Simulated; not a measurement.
## Notes on a calculation: FrCl in the rocksalt structure

Level of theory: DFT, PBEsol, scalar-relativistic, no spin polarisation; plane waves to 600 eV with PAW datasets, Γ-centred 8×8×8 mesh, 0.05 eV Gaussian smearing; PAW files: the program's generated set soft_2.

The start was a prototype's sites filled with these elements, not a measured cell.

The start:

```xyz
2
Lattice="0.0000 3.7822 3.7822 3.7822 0.0000 3.7822 3.7822 3.7822 0.0000" Properties=species:S:1:pos:R:3 pbc="T T T"
Fr    3.7822    3.7822    3.7822
Cl    0.0000    0.0000    0.0000
```

The steps in volume:

```tsv
run	level	k-mesh	kind	V (Å³/atom)	P (GPa)	E − E(final) (meV/atom)	gap on the mesh (eV)
1	PBEsol	8×8×8	fixed cell	54.10	-1.7	66.4	3.93
2	PBEsol	8×8×8	fixed cell	53.48	-1.7	59.8	3.95
3	PBEsol	8×8×8	fixed cell	50.81	-1.4	33.5	4.01
4	PBEsol	8×8×8	fixed cell	48.27	-1.1	13.2	4.07
5	PBEsol	8×8×8	fixed cell	45.85	-0.6	0.0	4.13
```

At this volume the pressure is -0.62 GPa; it isn't quite the equilibrium of this level of theory.

The final structure (symmetry read at 0.01 Å). The structure is cubic, space group Fm-3m (No. 225). The conventional cell has a = 7.158 Å, b = 7.158 Å, c = 7.158 Å, α = 90.00°, β = 90.00°, γ = 90.00°. Around Fr (site symmetry m-3m) lie 6 Cl at 3.58 Å. Cl (site symmetry m-3m) has 6 Fr at 3.58 Å as nearest neighbours. (Shells end 15 % past the nearest neighbour.)

At the final geometry the gap, band path included, is 4.13 eV. The runs in the table took roughly 0.5 core-minutes.

**What lies behind the numbers.**

Shannon's ionic radii give a check on the bond lengths: Fr⁺ with 6 neighbours 1.80 Å + Cl⁻ 1.81 Å = 3.61 Å against a computed mean of 3.58 Å. Sums and bonds agree within 3 %, so ion sizes set the bond lengths.

Semilocal functionals underestimate band gaps, commonly by a third or more. These numbers lack spin–orbit coupling.
